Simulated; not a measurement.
## LuPd: stiffness from a series of strains

```yaml
crystal:
  lattice:
    - [3.41500, 0.00000, 0.00000]
    - [0.00000, 3.41500, 0.00000]
    - [0.00000, 0.00000, 3.41500]
  atoms:
    - { symbol: Lu, position: [0.00000, 0.00000, 0.00000] }
    - { symbol: Pd, position: [0.50000, 0.50000, 0.50000] }
```

Atom numbers follow the list: Lu1, Pd2.

Conventional cell: a = 3.415 Å, b = 3.415 Å, c = 3.415 Å, α = 90.00°, β = 90.00°, γ = 90.00°. Around Lu (atom 1) lie 8 Pd at 2.96 Å. Around Pd (atom 2) lie 8 Lu at 2.96 Å.

The cell is COD entry 1538201, as deposited and not checked against the literature; nothing was relaxed.

Spin polarisation is left out, and whether a magnetic state lies lower isn't shown here.

No spin–orbit coupling, which matters for the heavy atoms here.

All numbers below come from DFT, PBEsol, all-electron LAPW, scalar-relativistic.

Numerical set-up: a Γ-centred 10×10×10 k mesh, Fermi–Dirac smearing of 0.05 eV, basis error target 0.5 meV/atom, no spin polarisation.

The strain is applied along the Cartesian axes of the cell as listed (the other components stay zero). Fractional coordinates are held (clamped ions).

σ is the change of stress from the unstrained cell, whose pressure is -2.20 GPa (positive in compression); in σ tension is positive, so slopes are stress–strain coefficients at that pressure. In a metal the k mesh adds noise.

Only quantities that a quadratic follows smoothly over the whole series are listed; rougher ones are left out.

```
εxx = εyy  σzz (GPa)  σxx (GPa)
  -0.0200      -4.05      -4.68
   0.0000       0.00       0.00
   0.0100       1.72       2.03
   0.0200       3.16       3.93
```

Task: Fit the series and read off the stiffness at zero strain.

Result: Least-squares fits y = p0 + p1 x + p2 x² to the rows give σzz (GPa): p1 = 180, p2 = -1100; σxx (GPa): p1 = 215, p2 = -910. So 2 C12 = 180 GPa and C11 + C12 = 215 GPa.

Task: One run, at εxx = εyy = -0.0100, is withheld. Predict its row.

Result: The fits give -1.91, -2.25; the run gave -1.94, -2.22.

Timing: 5 timed runs behind this (inputs of 2 atoms) needed 33 to 56 s of wall time each (median 49 s), on one thread of Intel Xeon Platinum 8488C (Sapphire Rapids). Launch command: `dft run input.yaml --threads 1 --pin off --max-ram 3072MiB --backend cpu --events-out ev --progress --plain --runs-dir out`. The hosts were shared with other jobs. The program was a development build.
